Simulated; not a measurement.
AlIr:
```cif
data_Al4Ir4
_chemical_formula_sum 'Ir4 Al4'
_space_group_name_H-M_alt 'Fm-3m'
_space_group_IT_number 225
_space_group_name_Hall '-F 4 2 3'
_cell_length_a 4.99910
_cell_length_b 4.99910
_cell_length_c 4.99910
_cell_angle_alpha 90.000
_cell_angle_beta 90.000
_cell_angle_gamma 90.000
loop_
_atom_site_label
_atom_site_type_symbol
_atom_site_symmetry_multiplicity
_atom_site_Wyckoff_symbol
_atom_site_fract_x
_atom_site_fract_y
_atom_site_fract_z
_atom_site_occupancy
Ir1 Ir 4 a 0.00000 0.00000 0.00000 1
Al1 Al 4 b 0.50000 0.50000 0.50000 1
```
(The calculation used a cell of 2 atoms; values per cell refer to that cell.)

The unnamed program at the PBEsol level (PAW) gives no gap without spin–orbit coupling.

Q: What happens when spin–orbit coupling is switched on?

A: A gap of about 0.13 eV opens (the smaller of those on the k-mesh and on the standard path; no search for the edges was made).

The start of the workflow was typed in or built on a structure type; neither database checked (COD, Materials Project) lists it. Its standing as an ambient phase is unchecked. The cell was relaxed with PBEsol under the symmetry of its start. At this level the phase is mechanically unstable. The run is not spin-polarised.

Potentials: the earlier of the program's two PAW sets. The files were generated under PBE; for other functionals the program regenerates the frozen cores, and for LDA and PBEsol the local potential too.
